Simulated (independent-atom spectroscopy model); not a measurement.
# Ion backscattering of Sm₆CdSi₂S₁₄

Material: Sm₆CdSi₂S₁₄, density 4.952 g/cm³ (from a DFT-relaxed cell). Calculated for a thin film: kinematic factor at the mean atomic weight, Rutherford cross section in the laboratory frame with L'Ecuyer screening, area = atoms × cross section. Energy loss, isotope splitting and nuclear resonances are left out, resolution is ideal, and atoms about as light as the ion give no peak.

Conditions: 2 MeV ⁴He ions, scattering angle 150°.

```csv
energy (keV),assignment,relative intensity,kinematic factor,cross section (b/sr)
1170,Si,1.7,0.5852,0.281
1252,S,15.3,0.6259,0.370
1751,Cd,10.0,0.8755,3.39
1811,Sm,100.0,0.9054,5.64
```
